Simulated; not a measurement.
**TaN: Li interstitial**

Theory: DFT PBE, scalar-relativistic, plane waves, PAW. (420 eV cutoff, 5×5×5 k-mesh, Gaussian smearing of 0.10 eV, no spin polarisation)

Host crystal, relaxed:

```xyz
2
Lattice="2.9502 0.0000 0.0000 -1.4751 2.5549 0.0000 0.0000 0.0000 2.8978" Properties=species:S:1:pos:R:3 pbc="T T T"
Ta    0.0000    1.7033    1.4489
N     0.0000    0.0000    0.0000
```

Supercell of 16 atoms, rows in host cell vectors: 0 0 -2; 0 -2 0; -2 0 0. Atoms relax at the host's cell, keeping the symmetry that the supercell leaves at the site. The cell is small, so energies carry finite-size errors of tenths of an eV. The host is a metal.

A cell with an odd number of electrons and no spin polarisation is a metal by construction and may be lower with spin. Spin-orbit coupling is left out, which matters for the bands and energies of heavy elements.

Defect: Li interstitial at (0.667, 0.333, 0.250) of the host cell, charge 0.

Question: Give the relaxed supercell.

Answer:
```xyz
17
Lattice="0.0000 0.0000 -5.7955 2.9502 -5.1099 0.0000 -5.9004 0.0000 0.0000" Properties=species:S:1:pos:R:3 pbc="T T T"
Ta   -1.4751   -0.8516   -1.4122
Ta   -1.4751   -0.8516   -4.2981
Ta    0.0339   -3.3870   -1.4340
Ta    0.0339   -3.3870   -4.2763
Ta   -4.4253   -0.8908   -1.4340
Ta   -4.4253   -0.8908   -4.2763
Ta   -2.9841   -3.3870   -1.4340
Ta   -2.9841   -3.3870   -4.2763
N    -2.9429   -0.0042   -2.8552
N    -2.9076   -0.0246    0.0426
N    -1.4751   -2.5465   -2.8552
N    -1.4751   -2.5058    0.0426
N    -0.0073   -0.0042   -2.8552
N    -0.0426   -0.0246    0.0426
N     1.4751   -2.5549   -2.8552
N     1.4751   -2.5549    0.0427
Li   -1.4751   -4.2582   -5.7530
```
Around the defect: 3 N at 1.75 Å. The run ended with a moment of 0.00 μB (no spin polarisation).

This form isn't the usual stable structure of the compound.

Wall time of the runs, where recorded: PBE single point (16 atoms), 9.4 s; PBE relaxation (17 atoms), 82 s. They ran on 4 threads of Intel Xeon at 2.7 GHz. Launch command: `dft run input.yaml --threads 4 --pin off --max-ram 10240MiB --backend cpu --events-out ev --progress --plain --runs-dir out`. This isn't a like-for-like benchmark. The machines were shared, and the program was a development build.
